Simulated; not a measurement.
# Structures of Ru₂Pt: which is lowest?

Plane-wave DFT with scalar-relativistic PAW potentials, cutoff 420 eV, Γ-centred meshes chosen by cell and gap, Gaussian smearing with energies taken to zero width. Every cell was relaxed (cell and atoms) in a run of its own, within the symmetry of its start. Functional: PBE.

Relaxed structures (starts from databases or built by putting these elements on another compound's sites):
A. Pnnm, 6 atoms in the computed cell, a = 5.875 Å, b = 6.482 Å, c = 2.662 Å; sites (symmetry × multiplicity) Ru ..m × 4, Pt ..2/m × 2; start: built
B. I4/mmm, 3 atoms in the computed cell, a = 3.277 Å, c = 8.310 Å; sites (symmetry × multiplicity) Ru 4mm × 4, Pt 4/mmm × 2; start: built
C. P6/mmm, 3 atoms in the computed cell, a = 4.349 Å, c = 2.696 Å; sites (symmetry × multiplicity) Ru -6m2 × 2, Pt 6/mmm × 1; start: built

Task: Rank them by energy. Could pressure change the order?

Result:
| structure | group | E − E(lowest) (meV/atom) | V (Å³/atom) | gap on mesh (eV) |
| --- | --- | --- | --- | --- |
| C | P6/mmm | 0.0 | 14.72 | 0.00 |
| B | I4/mmm | 65 | 14.87 | 0.00 |
| A | Pnnm | 355 | 16.90 | 0.00 |

C is lowest, 65 meV/atom under B. The lowest is also the densest of these, so pressure wouldn't bring one of the others in at first order. Other structures may lie lower than all of these, and vibrations aren't counted.

Spin-orbit coupling is left out, which matters for the bands of heavy elements.

Cost: 3 timed runs behind this (PBE cell relaxation; inputs of 3 to 6 atoms) needed 68 s to 4.4 min of wall time each, on one thread of AMD EPYC 9R45 (Zen 5) or Arm Neoverse V1. Launch command: `dft run input.yaml --threads 1 --pin off --max-ram 2560MiB --backend cpu --events-out ev --progress --plain --runs-dir out`. The hosts were shared, and the program was a development build.
